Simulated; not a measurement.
Rb$_{2}$NaSbF$_{6}$ (space group Fm-3m)

```
Rb2NaSbF6
1.0
    0.00000     4.34082     4.34082
    4.34082     0.00000     4.34082
    4.34082     4.34082     0.00000
Rb Na Sb F
2 1 1 6
Direct
  0.75000   0.75000   0.75000
  0.25000   0.25000   0.25000
  0.50000   0.50000   0.50000
  0.00000   0.00000   0.00000
  0.75097   0.24903   0.24903
  0.24903   0.75097   0.75097
  0.24903   0.75097   0.24903
  0.75097   0.24903   0.75097
  0.24903   0.24903   0.75097
  0.75097   0.75097   0.24903
```

The numbers are results of LDA (plane waves to 420 eV, PAW, scalar-relativistic), not measurements. Harmonic phonons by density-functional perturbation theory on a 6×6×6 k mesh, in cm⁻¹; i marks imaginary ones, q is in fractions of the reciprocal vectors of the cell shown, and the three acoustic modes at Γ are left out. The non-analytic (LO-TO) term is not included, so polar modes at Γ have their transverse values. Rb2NaSbF6 was relaxed with its symmetry unable to fall. Spin-orbit coupling is left out, though Sb is heavy. This structure of Rb2NaSbF6 comes from the Materials Project and wasn't matched to a measured cell, so whether it has been observed is unchecked.

### Question
Is the structure dynamically stable at Γ?

### Answer
Unstable at this level: the lowest mode is 68i cm⁻¹ at Γ.

### Question
Predict the phonon wavenumbers at Γ.

### Answer
| q | wavenumbers (cm⁻¹) |
|---|---|
| Γ | 68i (×3), 46 (×3), 60 (×3), 73 (×3), 100 (×3), 159 (×3), 253 (×3), 332 (×3), 374 (×2), 491 |
